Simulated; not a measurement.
CoCl2:
```yaml
crystal:
  lattice:
    - [1.76727, 1.02033, 5.78431]
    - [-1.76727, 1.02033, 5.78431]
    - [0.00000, -2.04067, 5.78431]
  atoms:
    - { symbol: Co, position: [0.00000, 0.00000, 0.00000] }
    - { symbol: Cl, position: [0.74280, 0.74280, 0.74280] }
    - { symbol: Cl, position: [0.25720, 0.25720, 0.25720] }
```

This is the r²SCAN+D4-relaxed structure. The run started spin-polarised and ended ferromagnetic. x, y and z are the axes in which the lattice vectors are written.

### Question
All from plane-wave PAW r²SCAN+D4, unless another level is named. Predict the smallest direct gap on the standard path.

### Answer
1.59 eV.

### Question
What about the band gap?

### Answer
1.53 eV (indirect).

### Question
And the conduction-band minimum?

### Answer
off the standard path, at k = (-0.104, 0.260, -0.438).

### Question
Predict the valence-band maximum.

### Answer
at F.

### Question
And the weight of the conduction-edge state by species (Voronoi cells)?

### Answer
Co 95 %, Cl 5 %.

Space group R-3m. The first step of the workflow began from a Materials Project structure, measured or hypothetical; the Crystallography Open Database files this formula in space group No. 166, but the cells were not matched. Its standing as an ambient phase is unchecked. The cell was relaxed with r²SCAN+D4 under the symmetry of its start; its stability against distortions is not shown here. Magnetic state: ferromagnetic, the only order run, not a proven ground state. The cell computed holds one magnetic atom, so no antiferromagnetic order was within reach. Other orbital occupations within this spin state were not tried. No Hubbard U is applied.

Potentials: the later of the program's two PAW sets.
